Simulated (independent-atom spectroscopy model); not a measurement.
Calculated for a thin film: kinematic factor at the mean atomic weight, Rutherford cross section in the laboratory frame with L'Ecuyer screening, area = atoms × cross section. Energy loss, isotope splitting and nuclear resonances are left out, resolution is ideal, and atoms about as light as the ion give no peak. Conditions: 2 MeV ⁴He ions, scattering angle 160°.

Question: Every element of the compound shows at least one peak. Which elements are present, and in what ratio?

| energy (keV) | relative intensity |
| --- | --- |
| 155 | 0.29 |
| 872 | 31.2 |
| 1534 | 54.1 |
| 1675 | 100.0 |

In this model the signal per atom, relative to the largest, is 0.00292 for the peak at 155, 0.0520 for the peak at 872, 0.541 for the peak at 1534, 1.00 for the peak at 1675.

Answer: SrLiNiF₆. Assignments: 155 Li, 872 F, 1534 Ni, 1675 Sr. Intensity over signal per atom gives Li 0.29/0.00292 ≈ 100, F 31.2/0.0520 ≈ 600, Ni 54.1/0.541 ≈ 100, Sr 100.0/1.00 ≈ 100, in the ratio 1 : 6 : 1 : 1.
